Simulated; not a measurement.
MgSiN$_{2}$:
```xyz
16
Lattice="5.2715 0.0000 0.0000 0.0000 6.4540 0.0000 0.0000 0.0000 4.9845" Properties=species:S:1:pos:R:3 pbc="T T T"
Mg     3.0821     5.6617     4.9233
Mg     2.1895     0.7923     2.4311
Mg     4.8253     2.4347     2.4311
Mg     0.4463     4.0193     4.9233
Si     0.3696     0.8097     0.0011
Si     4.9019     5.6443     2.4933
Si     2.2661     4.0367     2.4933
Si     3.0054     2.4173     0.0011
N      3.2123     5.4492     2.0474
N      2.0592     1.0048     4.5397
N      4.6950     2.2222     4.5397
N      0.5765     4.2319     2.0474
N      2.8904     2.6120     1.7311
N      2.3811     3.8421     4.2233
N      5.0169     5.8390     4.2233
N      0.2547     0.6151     1.7311
```

This is the r²SCAN-relaxed structure. x, y and z are the axes in which the lattice vectors are written.

### Question
All from plane-wave PAW r²SCAN, unless another level is named. Predict the formation energy from the elements (no fitted shifts).

### Answer
-1.36 eV/atom.

### Question
What about the smallest direct gap on the standard path?

### Answer
5.18 eV.

### Question
What about the band gap?

### Answer
4.76 eV (indirect).

### Question
What about the valence-band maximum?

### Answer
at T (k = 0.000, 0.500, 0.500).

### Question
Next, the conduction-band minimum?

### Answer
at Γ.

Space group Pna2_1. Symmetry was held in the r²SCAN relaxation. The references are the lowest solids computed at this level, not always the standard phases (solids in place of the gases).

Potentials: the later of the program's two PAW sets.
